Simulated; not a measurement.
## Data sheet: NbCuN$_{2}$ (DFT)

NbCuN2:
```
CELL_PARAMETERS angstrom
      1.56068     0.90106     5.76670
     -1.56068     0.90106     5.76670
      0.00000    -1.80212     5.76670
ATOMIC_POSITIONS crystal
  Nb 0.50000 0.50000 0.50000
  Cu 0.00000 0.00000 0.00000
  N  0.10530 0.10530 0.10530
  N  0.89470 0.89470 0.89470
```

Space group R-3m (No. 166); conventional cell a = b = 3.121 Å, c = 17.300 Å, α = β = 90.00°, γ = 120.00°.

Method: the unnamed program at the PBEsol level (PAW). Geometry: relaxed at this level of theory. Other levels are named where they apply.

**Cell and energy**

| Property | Value |
|---|---|
| Volume per atom | 12.16 Å³ |
| Density | 6.30 g/cm³ |
| Formation energy from the elements (no fitted shifts) | -48 kJ/mol-atom |

**Electronic structure**

| Item | Value |
|---|---|
| Band gap | 0.14 eV (indirect) |
| Valence-band maximum | at T |
| Conduction-band minimum | at L (3 equivalent valleys) |
| Smallest direct gap on the standard path | 0.59 eV |
| Electron effective mass | 0.12, 0.29, 1.0 mₑ (principal values) |
| Electron effective mass with spin–orbit coupling | 0.12, 0.29, 1.0 mₑ (principal values) |
| Hole effective mass with spin–orbit coupling | 0.17, 0.17, 0.54 mₑ (principal values) |
| HSE06 gap on the PBEsol cell | 1.11 eV |
| Gap with spin–orbit coupling | 0.10 eV |

**Magnetism**

| Property | Value |
|---|---|
| Magnetic order | non-magnetic (starting moments vanished) |

**Mechanics**

| Quantity | Value |
|---|---|
| Bulk modulus (Birch–Murnaghan fit) | 209 GPa |
| Pressure derivative B′ | 4.1 |
| Elastic constants (relaxed ions, GPa) | C11 = 361, C12 = 94.6, C13 = 134, C14 = 0.6, C33 = 512, C44 = 11.8 |
| Mechanical stability | stable (all eigenvalues of C positive) |

**Dielectric response**

| Quantity | Result |
|---|---|
| Electronic dielectric constant ε∞ (DFPT) | 22.0 (xx = yy), 17.3 (zz) |
| Static dielectric constant ε0 (ions relaxed, cell fixed) | 250 (xx = yy), 25.2 (zz) |
| Born charges (a third of the trace) | Nb +8.09, Cu +0.24, N -4.16 e |

**Phonons**

| Item | Value |
|---|---|
| Highest zone-centre frequency (without LO–TO term) | 774 cm⁻¹ |
| Zone-centre stability | no imaginary mode at Γ |

The start of the workflow was typed in or built on a structure type; neither database checked (COD, Materials Project) lists it. Whether it is the stable phase at ambient conditions was not checked. The PBEsol relaxation kept the symmetry of its start. The workflow began spin-polarised and lost its moments. The references are the lowest solids computed at this level, not always the standard phases (solids in place of the gases). Spin–orbit coupling is left out wherever it is not named.

Potentials: the earlier of the program's two PAW sets. The files were generated under PBE; for other functionals the program regenerates the frozen cores, and for LDA and PBEsol the local potential too.
